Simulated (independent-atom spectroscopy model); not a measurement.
## X-ray reflectivity of BN / SiC

Simulated: specular X-ray reflectivity by Parratt recursion with Névot-Croce roughness and Henke factors; no beam divergence or background; θ is the grazing angle of incidence, not 2θ. Photon energy 8047.8 eV; layers from the top.

| layer | density (g/cm³) | thickness (nm) | roughness of its top (nm) |
| --- | --- | --- | --- |
| BN | 2.04 | 2.72 | 0.6 |
| SiC | 3.21 | substrate | 0.15 |

(θ (°), log₁₀ R): (0.100, 0.00), (0.150, -0.01), (0.200, -0.01), (0.250, -0.04), (0.300, -1.00), (0.350, -1.53), (0.400, -1.93), (0.450, -2.28), (0.500, -2.61), (0.550, -2.92), (0.600, -3.25), (0.650, -3.59), (0.700, -3.97), (0.750, -4.42), (0.800, -5.00), (0.850, -5.56), (0.900, -5.27), (0.950, -4.93), (1.000, -4.72), (1.050, -4.60), (1.100, -4.53), (1.150, -4.49), (1.200, -4.47), (1.250, -4.47), (1.300, -4.48), (1.350, -4.51), (1.400, -4.55), (1.450, -4.59), (1.500, -4.64), (1.550, -4.70), (1.600, -4.77), (1.650, -4.84), (1.700, -4.92), (1.750, -5.01), (1.800, -5.10), (1.850, -5.19), (1.900, -5.29), (1.950, -5.40), (2.000, -5.51), (2.050, -5.61), (2.100, -5.72), (2.150, -5.83), (2.200, -5.93), (2.250, -6.01), (2.300, -6.09), (2.350, -6.14), (2.400, -6.18), (2.450, -6.21), (2.500, -6.23), (2.550, -6.24), (2.600, -6.25), (2.650, -6.26), (2.700, -6.27), (2.750, -6.29), (2.800, -6.30), (2.850, -6.32), (2.900, -6.34), (2.950, -6.37), (3.000, -6.40), (3.050, -6.43)

The reflectivity stays below one half from 0.3° on. Away from its ends the grid shows 1 minimum deeper than 0.02 in log₁₀ R, and log₁₀ R is -6.4 at 3.05°.
